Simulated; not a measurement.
With PBE in a plane-wave PAW code, TiO2 in the orthorhombic phase (Pnma; Ti on 4c, O on 4c, O on 4c) relaxes to a = 5.976 Å, b = 3.772 Å, c = 9.042 Å. O on 4c has 2 nearest neighbours from 1.79 Å (linear). Its formation energy from the elements is -292 kJ/mol of atoms, with no fitted shifts.

It is gapped at this level: 2.95 eV (indirect). Electrons at the band edge weigh 1.5, 1.7, 7.0 mₑ (principal values).

The workflow started from a Materials Project entry (that database holds measured and hypothetical structures alike); the Crystallography Open Database files this formula in space group No. 62, but the cells were not matched. It is not the phase usual at ambient conditions (space group No. 61, 136, 141). The PBE relaxation kept the symmetry of its start; its stability against distortions is not shown here. The run is not spin-polarised. The references are the lowest solids computed at this level, not always the standard phases (solids in place of the gases).

Potentials: the later of the program's two PAW sets.
